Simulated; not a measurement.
An elastic tensor (GPa, Voigt order, standard axes) from PBE (plane waves, PAW):

```
 116  23.1  23.1   0.0   0.0   0.0
23.1   116  23.1   0.0   0.0   0.0
23.1  23.1   116   0.0   0.0   0.0
 0.0   0.0   0.0  44.8   0.0   0.0
 0.0   0.0   0.0   0.0  44.8   0.0
 0.0   0.0   0.0   0.0   0.0  44.8
```

Task: Which compound is it?
(A) FeCo, CsCl type
(B) Mg2Si, fluorite or antifluorite type
(C) BiB, zinc blende
(D) GaN, rock salt

Result: B, Mg2Si, fluorite or antifluorite type

Space group Fm-3m (fluorite or antifluorite type). The PBE relaxation kept the symmetry of its start; phonons on a q-mesh show no instability.

Potentials: the later of the program's two PAW sets.
